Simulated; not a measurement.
Input:

Input:
```yaml
crystal:
  lattice:
    - [4.4744318468, 0.0, 0.0]
    - [0.0, 2.7297311912, 0.0]
    - [0.0, 0.0, 4.9533227641]
  atoms:
    - { symbol: Mo, position: [0.25, 0.0, 0.1622676337] }
    - { symbol: Mo, position: [0.75, 0.0, 0.8377323663] }
    - { symbol: Pt, position: [0.25, 0.5, 0.6633642094] }
    - { symbol: Pt, position: [0.75, 0.5, 0.3366357906] }
kpoints:
  mp_grid: { grid: [9, 15, 8] }
  band_path:
    path:
      - [[0.0, 0.0, 0.0], [0.5, 0.0, 0.0], [0.5, 0.5, 0.0], [0.0, 0.5, 0.0], [0.0, 0.0, 0.0], [0.0, 0.0, 0.5], [0.5, 0.0, 0.5], [0.5, 0.5, 0.5], [0.0, 0.5, 0.5], [0.0, 0.0, 0.5]]  # Γ-X-S-Y-Γ-Z-U-R-T-Z
      - [[0.5, 0.0, 0.0], [0.5, 0.0, 0.5]]  # X-U
      - [[0.0, 0.5, 0.0], [0.0, 0.5, 0.5]]  # Y-T
      - [[0.5, 0.5, 0.0], [0.5, 0.5, 0.5]]  # S-R
    npoints: 9
hamiltonian:
  xc: r2scan
  pseudopotentials: { kind: paw }
scf:
  n_extra_bands: 8
  convergence: { dr2_threshold: 0.0000000001 }
  occupations: { method: gaussian, width: 0.1 }
checkpoint: { write: metal.run }
output:
  forces: true
  stress: true
  eigenvalues: true
  cutoff_correction: 700 eV
  dos:
    e_range: [-15.0, 12.0]
    de: 0.05
    nscf_kmesh: { grid: [14, 23, 13] }
    projected: { site_lists: { cell: [Mo, Pt] } }
```

Output (shortened):

```
Pseudopotential: Mo, paw, valence charge 14
Pseudopotential: Pt, paw, valence charge 18
Functional definition: r2SCAN
Crystal: 4 atoms, lattice volume = 60.500 Å³
Basis set: ecut = 500 eV, 1503 PW (Γ), exchange–correlation on 144×80×160 points (64 copies of the dense FFT grid, shifted against one another)
Bands: 40, of which v1, the nominal top of the filled ones, is band 32 counted from 1 (31 counted from 0)
Symmetry: 8 space group operations
Space group: Pmma (ITA 51), of the structure as read, at distance tolerance 3.9e-5 Å
k-points: 200 of 1080
SCF iter   1: F=—  HF=-35010.152532 eV  |F-HF|=—  |Δ(HF+E_count)|=         —  Δρ=1.71e-2  dr2=2.76e-1  dr2_τ=1.05e-1  ethr=1.77e-3  ⟨swp⟩=5.7  Hψ=29098  notcnv=0  defer=6
preconditioner: auto → Kerker (q_TF=auto, 2.754 Å⁻¹)
SCF iter   2: F=—  HF=-35010.166073 eV  |F-HF|=—  |Δ(HF+E_count)|=   1.35e-2  Δρ=7.19e-3  dr2=1.35e-2  dr2_τ=1.68e-2  ethr=4.31e-4  ⟨swp⟩=2.1  Hψ=10959  notcnv=0  defer=397
SCF iter   3: F=—  HF=-35010.171229 eV  |F-HF|=—  |Δ(HF+E_count)|=   5.16e-3  Δρ=4.26e-3  dr2=3.31e-3  dr2_τ=2.79e-4  ethr=2.11e-5  ⟨swp⟩=2.1  Hψ=10214  notcnv=0  defer=397
SCF iter   4: F=—  HF=-35010.174438 eV  |F-HF|=—  |Δ(HF+E_count)|=   3.21e-3  Δρ=4.77e-4  dr2=7.07e-5  dr2_τ=7.27e-6  ethr=5.17e-6  ⟨swp⟩=2.0  Hψ=11852  notcnv=0  defer=397
SCF iter   5: F=—  HF=-35010.174526 eV  |F-HF|=—  |Δ(HF+E_count)|=   8.78e-5  Δρ=1.32e-4  dr2=7.74e-6  dr2_τ=8.78e-7  ethr=1.10e-7  ⟨swp⟩=2.0  Hψ=11176  notcnv=0  defer=397
SCF iter   6: F=—  HF=-35010.174541 eV  |F-HF|=—  |Δ(HF+E_count)|=   1.50e-5  Δρ=2.95e-5  dr2=6.47e-7  dr2_τ=1.70e-8  ethr=1.21e-8  ⟨swp⟩=2.0  Hψ=11934  notcnv=0  defer=397
SCF iter   7: F=—  HF=-35010.174544 eV  |F-HF|=—  |Δ(HF+E_count)|=   2.49e-6  Δρ=1.09e-5  dr2=1.33e-7  dr2_τ=7.64e-9  ethr=1.01e-9  ⟨swp⟩=2.0  Hψ=10811  notcnv=0  defer=397
SCF iter   8: F=—  HF=-35010.174544 eV  |F-HF|=—  |Δ(HF+E_count)|=   6.26e-8  Δρ=1.98e-6  dr2=1.59e-9  dr2_τ=1.49e-10  ethr=2.08e-10  ⟨swp⟩=2.0  Hψ=10817  notcnv=0  defer=397
SCF iter   9: F=-35010.174544 eV  HF=-35010.174544 eV  |F-HF|=6.55e-11  |Δ(HF+E_count)|=   2.08e-9  Δρ=4.67e-7  dr2=8.39e-11  dr2_τ=9.99e-12  ethr=1.00e-12  ⟨swp⟩=7.5  Hψ=37034  notcnv=0
SCF 1 converged in 9 iterations: F = -35010.174544 eV  dr2 = 8.39e-11
NSCF: frozen V_eff on 112 k-points
NSCF: frozen V_eff on 672 k-points
SCF converged after 9 iterations
Free energy (F): -35010.174544 eV
Harris-Foulkes:  -35010.174544 eV  (|F-HF|=6.55e-11)
Internal energy: -35010.161245 eV  (E = F + TS)
E sigma→0 (E₀):  -35010.167895 eV
Entropy (-TS):   -0.013299 eV (-3.325 meV/atom)
Estimated correction to a cutoff of 700 eV: -0.009709 eV
Fermi energy:    22.791755 eV
--- Per-component energies (eV) ---
  E_band       = -426.774139
  E_kinetic    = 2156.509692
  E_local      = -4579.821581  (includes V_loc(G=0)·N_el)
  E_nonlocal   = 683.510343
  E_hartree    = 1655.280680
  E_xc         = -859.934798
  E_vxc        = -1191.817288  (∫ρ·V_xc dr)
  E_paw        = -25392.709370  (= ΣΔE_a)
  E_vpaw       = -883.200529  (= ΣTr[D̂ρ^β])
  E_aug_tail   = 0.000319  (compensation charges beyond the density's cutoff)
  E_vtau       = 77.483293  (kinetic-family band-sum trace: ∫τ·v_τ [+ j·A + Jᵃ·Aᵃ] dr)
  E_ewald      = -8672.091134
  E_core_change = -0.905396  (= ΣΔE_core)
  E_smearing   = -0.013299  (= −TS)
  E_closure    = 0.000000  (closes the sum)
  Σ components = -35010.174544   (vs F -35010.174544, Δ=0.00e0)
  [band-id]    e_kinetic+e_local+e_nonlocal+2·e_hartree+e_vxc+e_vpaw+e_augmentation_tail+e_vtau = -426.774391   (vs E_band -426.774139, Δ=-2.52e-4)
--- Forces (eV/Å), atoms counted from 1 ---
  atom   1  Mo     0.00000000     0.00000000     0.00015760
  atom   2  Mo     0.00000000     0.00000000    -0.00015760
  atom   3  Pt     0.00000000     0.00000000    -0.00016271
  atom   4  Pt     0.00000000     0.00000000     0.00016271
  max |Σ_I F_I| component: 0.00e0 eV/Å
--- Stress (GPa, compression-positive) ---
        0.001462       0.000000       0.000000
        0.000000       0.003224       0.000000
        0.000000       0.000000       0.004403
  P = ⅓ Tr σ = 0.0030 GPa (0.030 kbar)
--- Band table (eV; the first three rows and the last of 200) ---
  k-point 0: bands = ["-78.5905", "-78.5768", "-40.4825", "-40.3694", "-32.2847", "-32.2058", "-32.1254", "-32.1061", "-32.0330", "-32.0092", "-14.0306", "-13.9335", "-13.6736", "-13.4429", "-13.2730", "-13.1914", "12.9919", "15.3255", "15.7502", "16.3232", …
  k-point 1: bands = ["-78.5904", "-78.5768", "-40.4828", "-40.3695", "-32.2845", "-32.2054", "-32.1247", "-32.1063", "-32.0329", "-32.0093", "-14.0305", "-13.9342", "-13.6779", "-13.4432", "-13.2733", "-13.1915", "13.1237", "15.3958", "15.8046", "16.3371", …
  k-point 2: bands = ["-78.5904", "-78.5769", "-40.4833", "-40.3697", "-32.2841", "-32.2042", "-32.1232", "-32.1068", "-32.0328", "-32.0093", "-14.0303", "-13.9356", "-13.6886", "-13.4437", "-13.2740", "-13.1915", "13.4933", "15.5230", "15.9623", "16.3880", …
  k-point 199: bands = ["-78.5690", "-78.5667", "-40.3140", "-40.2952", "-32.3398", "-32.3344", "-32.2303", "-32.2174", "-32.0758", "-32.0716", "-14.2260", "-14.2052", "-13.9070", "-13.8894", "-13.4381", "-13.3993", "15.6550", "15.6955", "15.9039", "16.0349", …
```

Cost: about 3.0 core-minutes (a rough figure) on shared cores.

The first step of the workflow began from a Materials Project structure, measured or hypothetical; the Crystallography Open Database copy checked does not list it. With Mo and Pt taken as one species the cell is a distorted form of hexagonal close packing (P6_3/mmc), so it may be an ordered model of a mixed-site phase. Whether it is the stable phase at ambient conditions was not checked. Symmetry was held in the r²SCAN relaxation; its stability against distortions is not shown here. No spin polarisation was allowed. Spin–orbit coupling is left out wherever it is not named.

Potentials: the later of the program's two PAW sets.

The program is a plane-wave DFT code.
